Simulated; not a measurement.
Relaxed SiSe2 (SiS2 type, space group Ibam):

```
SiSe2
1.0
   -3.15068     4.65079     2.92779
    3.15068    -4.65079     2.92779
    3.15068     4.65079    -2.92779
Se Si
4 2
Direct
  0.87171   0.79484   0.66655
  0.37171   0.70516   0.07686
  0.62829   0.29484   0.92314
  0.12829   0.20516   0.33345
  0.75000   0.75000   0.00000
  0.25000   0.25000   0.00000
```

Calculation: PBEsol (plane waves to 420 eV, PAW, scalar-relativistic). k mesh 6×6×6 (Γ-centred), Fermi-Dirac smearing 0.05 eV. SiSe2 was relaxed with its symmetry unable to fall.

One atom of the cell was then moved (with its periodic images), all else fixed, and the forces (eV/Å) came out as:

```json
[
 {"atom": "Se1", "Fx": "0.909", "Fy": "0.882", "Fz": "0.417"},
 {"atom": "Se2", "Fx": "0.166", "Fy": "0.260", "Fz": "-0.037"},
 {"atom": "Se3", "Fx": "0.331", "Fy": "0.127", "Fz": "-0.105"},
 {"atom": "Se4", "Fx": "1.964", "Fy": "1.836", "Fz": "-1.869"},
 {"atom": "Si5", "Fx": "-0.628", "Fy": "-0.572", "Fz": "-0.003"},
 {"atom": "Si6", "Fx": "-2.742", "Fy": "-2.533", "Fz": "1.596"}
]
```

Question: Which atom was moved, and by which vector (Å)?

Answer: Si6, by (0.20, 0.20, 0.00), 0.28 Å in all.

(For displaced atoms, the force is minus the slope of the energy, and its curvature is a force constant, which sets phonon frequencies.)
